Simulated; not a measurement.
## ScF5: balancing the decomposition

All numbers below come from DFT PBE, scalar-relativistic, plane waves, PAW. All cells share a 420 eV cutoff and Γ-centred k meshes spaced at most about 0.3 Å⁻¹ (about 0.25 or finer for metals, 2π included). Spin is collinear in cells that carry moments; the others ran without spin or lost their moments.

Energies over the elements count from the elements' standard structures at the same level (F₂ as a molecule), with no fitted energy shifts.

These are static total energies at zero pressure. Weakly bound directions are ill-defined at this level, which has no dispersion term (ScF5 P6/mmm). Another magnetic order may lie lower.

A trial structure of ScF5 (reached from: random cell; relaxed: space group P6/mmm (No. 191), a = 4.503 Å, c = 6.064 Å) has a formation energy of -2.256 eV/atom. At its composition the lowest mixture among the elements and 1 reference phase computed alike (others may be missing) consists of these:

```
       phase             source  ΔE_f (eV/atom)
    F2 (gas)            element           0.000
ScF3 (Pm-3m)  Materials Project          -3.968
```

Q: Write the balanced decomposition and find its energy per atom, per formula unit and per mole of formula units.

A: Balancing Sc and F gives ScF5 → F2 + ScF3. The left side holds 6 atoms, and the products take 2/6 (F2) and 4/6 (ScF3) of them. The mixture therefore lies at 2/6 × (0.000) + 4/6 × (-3.968) = -2.645 eV/atom. The reaction energy is -2.645 − (-2.256) = -0.389 eV/atom. Times 6 atoms that is -2.334 eV per ScF5, and times 96.485 it is -225 kJ per mole of ScF5. Decomposition is downhill, so the trial structure is unstable against this mixture. Entropy of the gas would favour the products further at finite temperature.
